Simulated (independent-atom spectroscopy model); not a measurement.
Calculated thin-foil intensities (RBEB ionisation, xraylib yields and rates) for an ideal detector. Only a fixed set of main lines is modelled (Kα, Kβ; from Sc Lℓ, Lη, Lα, Lβ1-4,6,15, Lγ1-3; from Gd Mα and Mβ, which are rough), and Siegbahn partners within 80 eV are merged at their weighted mean. Lines under 0.5 % are left out. Conditions: 200 keV beam, spectrum up to 10 keV.

Question: Every element of the compound shows at least one peak. Which elements are present, and in what ratio?

| energy (keV) | relative intensity |
| --- | --- |
| 0.392 | 21.1 |
| 1.487 | 38.6 |
| 1.554 | 0.51 |
| 1.792 | 3.9 |
| 1.876 | 1.4 |
| 2.042 | 100.0 |
| 2.124 | 41.3 |
| 2.171 | 0.63 |
| 2.196 | 6.6 |
| 2.219 | 1.2 |
| 2.304 | 0.51 |
| 2.503 | 0.96 |

In this model the signal per atom, relative to the largest, is 0.421 for the peak at 0.392, 0.772 for the peak at 1.487, 1.00 for the peak at 2.042.

Answer: Zr₂AlN. Assignments: 0.392 N Kα1,2, 1.487 Al Kα1,2, 1.554 Al Kβ1,3, 1.792 Zr Lℓ, 1.876 Zr Lη, 2.042 Zr Lα1,2, 2.124 Zr Lβ1, 2.171 Zr Lβ6, 2.196 Zr Lβ3,4, 2.219 Zr Lβ2,15, 2.304 Zr Lγ1, 2.503 Zr Lγ2,3. Intensity over signal per atom gives N 21.1/0.421 ≈ 50, Al 38.6/0.772 ≈ 50, Zr 100.0/1.00 ≈ 100, in the ratio 1 : 1 : 2.
